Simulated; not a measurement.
Input file for the program:

Input:
```yaml
crystal:
  lattice:
    - [-2.0034668774, 2.8194194864, 6.0044269777]
    - [2.0034668774, -2.8194194864, 6.0044269777]
    - [2.0034668774, 2.8194194864, -6.0044269777]
  atoms:
    - { symbol: Y, position: [0.8357410344, 0.3357410344, 0.5] }
    - { symbol: Y, position: [0.1642589656, 0.6642589656, 0.5] }
    - { symbol: Y, position: [0.5, 0.0, 0.5] }
    - { symbol: Si, position: [0.0, 0.0, 0.0] }
    - { symbol: S, position: [0.6673364157, 0.6673364157, 0.0] }
    - { symbol: S, position: [0.3326635843, 0.3326635843, 0.0] }
kpoints:
  mp_grid: { grid: [13, 13, 13] }
  band_path:
    path:
      - [[0.0, 0.0, 0.0], [0.5, 0.5, -0.5], [0.2778330761, 0.7221669239, -0.2778330761]]  # Γ-X-F_2
      - [[-0.2778330761, 0.2778330761, 0.2778330761], [0.0, 0.0, 0.0], [0.3051208959, -0.3051208959, 0.3051208959]]  # Σ_0-Γ-Y_0
      - [[0.6948791041, 0.3051208959, -0.3051208959], [0.5, 0.5, -0.5]]  # U_0-X
      - [[0.0, 0.0, 0.0], [0.0, 0.5, 0.0], [0.25, 0.25, 0.25], [0.5, 0.0, 0.0], [0.0, 0.0, 0.0], [0.0, 0.0, 0.5], [0.25, 0.25, 0.25]]  # Γ-R-W-S-Γ-T-W
    npoints: 10
hamiltonian:
  xc: r2scan
  pseudopotentials: { paw: { folder: ./paw }, kind: paw }
scf:
  n_extra_bands: 12
  convergence: { dr2_threshold: 0.0000000001 }
  occupations: { method: gaussian, width: 0.05 }
checkpoint: { write: metal.run }
output:
  forces: true
  stress: true
  eigenvalues: true
  cutoff_correction: 700 eV
  dos:
    e_range: [-15.0, 12.0]
    de: 0.05
    nscf_kmesh: { grid: [19, 19, 19] }
    projected: { site_lists: { cell: [S, Si, Y] } }
```

Output (shortened):

```
basis.fft_grid_basis auto: the FFT boxes are laid along the combinations [[1, 0, 1], [0, 1, 1], [0, 0, 1]] of the cell's own vectors, 5.639, 4.007 and 6.929 Å …
Pseudopotential: Y, paw, valence charge 11
Pseudopotential: Si, paw, valence charge 4
Pseudopotential: S, paw, valence charge 6
Functional definition: r2SCAN
Crystal: 6 atoms, lattice volume = 135.667 Å³
Basis set: ecut = 500 eV, 3421 PW (Γ), FFT grids on a1+a3, a2+a3, a3, exchange–correlation on 180×120×216 points (64 copies of the dense FFT grid, shifted against one another)
Bands: 37, of which v1, the nominal top of the filled ones, is band 25 counted from 1 (24 counted from 0)
Symmetry: 8 space group operations
Space group: Immm (ITA 71), of the structure as read, at distance tolerance 5.1e-5 Å
k-points: 343 of 2197
SCF iter   1: F=—  HF=-14042.837846 eV  |F-HF|=—  |Δ(HF+E_count)|=         —  Δρ=3.96e-2  dr2=8.02e0  dr2_τ=5.87e-2  ethr=3.10e-3  ⟨swp⟩=6.5  Hψ=58702  notcnv=0  defer=43
preconditioner: auto → Kerker (q_TF=auto, 2.302 Å⁻¹)
SCF iter   2: F=—  HF=-14042.041140 eV  |F-HF|=—  |Δ(HF+E_count)|=   7.97e-1  Δρ=2.53e-2  dr2=3.77e0  dr2_τ=1.56e-2  ethr=3.10e-3  ⟨swp⟩=3.0  Hψ=22149  notcnv=0  defer=2087
SCF iter   3: F=—  HF=-14041.270792 eV  |F-HF|=—  |Δ(HF+E_count)|=   7.70e-1  Δρ=7.03e-3  dr2=1.57e-1  dr2_τ=6.33e-3  ethr=3.10e-3  ⟨swp⟩=3.1  Hψ=21349  notcnv=0  defer=2125
SCF iter   4: F=—  HF=-14041.281077 eV  |F-HF|=—  |Δ(HF+E_count)|=   1.03e-2  Δρ=3.02e-3  dr2=2.97e-2  dr2_τ=1.67e-3  ethr=3.20e-4  ⟨swp⟩=3.2  Hψ=21430  notcnv=0  defer=2139
SCF iter   5: F=—  HF=-14041.281786 eV  |F-HF|=—  |Δ(HF+E_count)|=   7.09e-4  Δρ=5.73e-4  dr2=8.41e-4  dr2_τ=5.49e-5  ethr=6.05e-5  ⟨swp⟩=2.2  Hψ=17697  notcnv=0  defer=2139
SCF iter   6: F=—  HF=-14041.282221 eV  |F-HF|=—  |Δ(HF+E_count)|=   4.35e-4  Δρ=1.86e-4  dr2=7.65e-5  dr2_τ=2.33e-6  ethr=1.72e-6  ⟨swp⟩=2.2  Hψ=16212  notcnv=0  defer=2139
SCF iter   7: F=—  HF=-14041.282269 eV  |F-HF|=—  |Δ(HF+E_count)|=   4.79e-5  Δρ=4.11e-5  dr2=4.47e-6  dr2_τ=1.70e-7  ethr=1.56e-7  ⟨swp⟩=2.0  Hψ=14492  notcnv=0  defer=2139
SCF iter   8: F=—  HF=-14041.282197 eV  |F-HF|=—  |Δ(HF+E_count)|=   7.18e-5  Δρ=1.23e-5  dr2=3.24e-7  dr2_τ=1.19e-8  ethr=9.13e-9  ⟨swp⟩=2.3  Hψ=16552  notcnv=0  defer=2139
SCF iter  11: F=-14041.282198 eV  HF=-14041.282198 eV  |F-HF|=1.64e-11  |Δ(HF+E_count)|=  7.88e-10  Δρ=1.46e-7  dr2=3.39e-11  dr2_τ=6.02e-12  ethr=1.00e-12  ⟨swp⟩=13.3  Hψ=75574  notcnv=0
SCF 1 converged in 11 iterations: F = -14041.282198 eV  dr2 = 3.39e-11
NSCF: frozen V_eff on 114 k-points
NSCF: frozen V_eff on 1000 k-points
WARN: pass on a band path, mesh or list of k-points …
SCF converged after 11 iterations
Free energy (F): -14041.282198 eV
Harris-Foulkes:  -14041.282198 eV  (|F-HF|=1.64e-11)
Internal energy: -14041.279765 eV  (E = F + TS)
E sigma→0 (E₀):  -14041.280982 eV
Entropy (-TS):   -0.002432 eV (-0.405 meV/atom)
Estimated correction to a cutoff of 700 eV: -0.006915 eV
Fermi energy:    10.743024 eV
--- Per-component energies (eV) ---
  E_band       = -322.628945
  E_kinetic    = 1204.339449
  E_local      = -1911.973660  (includes V_loc(G=0)·N_el)
  E_nonlocal   = 168.319966
  E_hartree    = 608.316978
  E_xc         = -748.035660
  E_vxc        = -925.997068  (∫ρ·V_xc dr)
  E_paw        = -10247.077768  (= ΣΔE_a)
  E_vpaw       = -121.660413  (= ΣTr[D̂ρ^β])
  E_aug_tail   = 0.000029  (compensation charges beyond the density's cutoff)
  E_vtau       = 47.708888  (kinetic-family band-sum trace: ∫τ·v_τ [+ j·A + Jᵃ·Aᵃ] dr)
  E_ewald      = -3114.411275
  E_core_change = -0.757824  (= ΣΔE_core)
  E_smearing   = -0.002432  (= −TS)
  E_closure    = 0.000000  (closes the sum)
  Σ components = -14041.282198   (vs F -14041.282198, Δ=0.00e0)
  [band-id]    e_kinetic+e_local+e_nonlocal+2·e_hartree+e_vxc+e_vpaw+e_augmentation_tail+e_vtau = -322.628853   (vs E_band -322.628945, Δ=9.22e-5)
--- Forces (eV/Å), atoms counted from 1 ---
  atom   1  Y      0.00000000     0.00000000    -0.00050851
  atom   2  Y      0.00000000     0.00000000     0.00050851
  atom   3  Y      0.00000000     0.00000000     0.00000000
  atom   4  Si     0.00000000     0.00000000     0.00000000
  atom   5  S      0.00000000     0.00000000    -0.00013774
  atom   6  S      0.00000000     0.00000000     0.00013774
  max |Σ_I F_I| component: 2.44e-19 eV/Å
--- Stress (GPa, compression-positive) ---
        0.000863       0.000000       0.000000
        0.000000       0.001826       0.000000
        0.000000       0.000000       0.002515
  P = ⅓ Tr σ = 0.0017 GPa (0.017 kbar)
--- Band table (eV; the first three rows and the last of 343) ---
  k-point 0: bands = ["-34.0362", "-33.9377", "-33.9235", "-13.5401", "-13.4420", "-13.4111", "-13.4014", "-13.3745", "-13.2371", "-13.2349", "-13.2227", "-13.1986", "-4.3218", "-3.7348", "2.7411", "4.9666", "5.5508", "5.8538", "5.9195", "6.4239", "6.6451", …
  k-point 1: bands = ["-34.0357", "-33.9371", "-33.9235", "-13.5434", "-13.4335", "-13.4207", "-13.4127", "-13.3568", "-13.2438", "-13.2417", "-13.2230", "-13.2074", "-4.2810", "-3.7342", "2.7661", "4.9913", "5.4572", "5.8840", "5.9464", "6.3784", "6.5481", …
  k-point 2: bands = ["-34.0344", "-33.9355", "-33.9235", "-13.5462", "-13.4481", "-13.4214", "-13.4173", "-13.3311", "-13.2729", "-13.2587", "-13.2241", "-13.2185", "-4.1673", "-3.7325", "2.8415", "5.0605", "5.3065", "5.8024", "6.0647", "6.2404", "6.2750", …
  k-point 342: bands = ["-34.0350", "-33.9348", "-33.9266", "-13.5168", "-13.4823", "-13.4272", "-13.3392", "-13.3280", "-13.2921", "-13.2567", "-13.2414", "-13.1996", "-4.0345", "-3.9888", "2.4776", "5.5655", "5.6394", "5.7420", "6.2993", "6.3475", "6.6100", …
```

Cost: roughly 15 core-minutes on shared cores.

The workflow started from a Materials Project entry (that database holds measured and hypothetical structures alike); the Crystallography Open Database copy checked does not list it. Its standing as an ambient phase is unchecked. Symmetry was held in the r²SCAN relaxation; its stability against distortions is not shown here. No spin polarisation was allowed. With an odd number of electrons in the cell and no spin polarisation, the count alone makes it a metal. Scalar-relativistic: spin–orbit coupling is off unless named, which matters more the heavier the elements.

Potentials: the earlier of the program's two PAW sets. The files were generated under PBE; for other functionals the program regenerates the frozen cores, and for LDA and PBEsol the local potential too.

The program is a plane-wave DFT code.
